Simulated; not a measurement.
A starting guess for Ag:

```xyz
1
Lattice="2.6757 0.0000 0.0000 0.0000 2.6757 0.0000 0.0000 0.0000 2.6757" Properties=species:S:1:pos:R:3 pbc="T T T"
Ag     0.0000     0.0000     0.0000
```

Q: What pressure does DFT-PBE with PAW potentials find here?

A: 7.1 GPa.

Q: Cell and atoms are relaxed under the start's symmetry. What changes?

A: The volume grows by 8.9 % and the energy changes by -34 meV/atom; space group Pm-3m. Structure at the end of this first relaxation, on a coarse k-mesh:
```xyz
1
Lattice="2.7525 0.0000 0.0000 0.0000 2.7525 0.0000 0.0000 0.0000 2.7525" Properties=species:S:1:pos:R:3 pbc="T T T"
Ag     0.0000     0.0000     0.0000
```

A made-up cell: these elements were put on the sites of a structure type; neither database checked (COD, Materials Project) lists it. It is not the phase usual at ambient conditions (space group No. 225). Symmetry was held in the PBE relaxation; its stability against distortions is not shown here. No spin polarisation was allowed.

Potentials: the earlier of the program's two PAW sets.
